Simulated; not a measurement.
VPt3 in space group I4/mmm (No. 139; V on 2a, Pt on 4d, Pt on 2b) at seven volumes, the unnamed program at the PBEsol level (PAW), shape and atoms relaxed at each. One row is withheld.

```tsv
V (Å³/atom)	P (GPa)
13.108	?
13.540	20.16
13.972	9.17
14.405	0.00
14.837	-7.61
15.269	-13.91
15.701	-19.10
```

Question: Fit the shown pressures and predict the withheld one.

Answer: Third-order Birch–Murnaghan: P = (3/2)B₀(x^(7/2) − x^(5/2))[1 + (3/4)(B′ − 4)(x − 1)] with x = (V₀/V)^(2/3). Least squares on the six rows gives V₀ = 14.405 Å³/atom, B₀ = 277.4 GPa, B′ = 5.20. At V = 13.108, x = 1.0649 and P = 33.46 GPa. The run itself gave 33.37 GPa.

The first step of the workflow began from a Materials Project structure, measured or hypothetical; the Crystallography Open Database files this formula in space group No. 139, but the cells were not matched. Whether it is the stable phase at ambient conditions was not checked. The PBEsol relaxation kept the symmetry of its start; whether a distortion lowers the energy is not shown. Magnetic state: started ferromagnetic, the only order run, not a proven ground state. The moment on V shrinks on compression, from 0.89 μB at 15.701 Å³/atom to 0.24 μB at 13.540, and is gone at 13.108, so the fit to the magnetic rows is extrapolated to a non-magnetic one. Scalar-relativistic: spin–orbit coupling is off unless named, which matters more the heavier the elements.

Potentials: the later of the program's two PAW sets.
